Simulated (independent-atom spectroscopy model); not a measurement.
Data sheet for LuNiC₂ from an independent-atom model

Density 9.418 g/cm³ (from a DFT-relaxed cell); formula mass 258 g/mol; mass fractions Lu 67.9 %, Ni 22.8 %, C 9.3 %.

**Electron backscattering and penetration.** Monte Carlo simulation with 6000 electron tracks, free-atom Dirac elastic cross sections and the Joy-Luo stopping power; no straggling, secondaries or channelling.

Beam tilt 70° from the normal.

```
beam (keV)  backscatter coefficient  mean exit energy / beam energy  depth holding 99 % of tracks (nm)  median deposition depth (nm)  radius holding 90 % of exits (nm)
         5                     0.62                            0.80                                 98                            21                                 62
        15                     0.64                            0.84                                550                           140                                310
        20                     0.64                            0.84                                880                           220                                490
```

**Microprobe k-ratios.** Simulated microprobe data: single-scattering Monte Carlo (8000 tracks, Dirac elastic cross sections, Joy-Luo stopping), k-ratios against notional pure-element standards, absorption on the way out, no fluorescence or Coster-Kronig feeding. H to Be give no line. Absorption of lines under 1 keV comes from tables that are poor there, so their k-ratios are uncertain by tens of per cent; lines near an edge of the matrix are ill-defined too.

Beam 20 keV at normal incidence, take-off angle 52.5°.

```
 line  mass share (%)  k-ratio  k / mass fraction  escaping fraction  mean depth (nm)
Lu Lα            67.9    0.608               0.90               0.97              220
Ni Kα            22.8    0.250               1.10               0.96              230
 C Kα             9.3   0.0336               0.36               0.09              330
```

Of two timed runs behind this (inputs of 4 atoms), the shorter needed 0.87 s of wall time and the longer 0.98 s, on one thread of Intel Xeon at 2.6 GHz (Ice Lake). The hosts were shared with other jobs, which can slow a run.
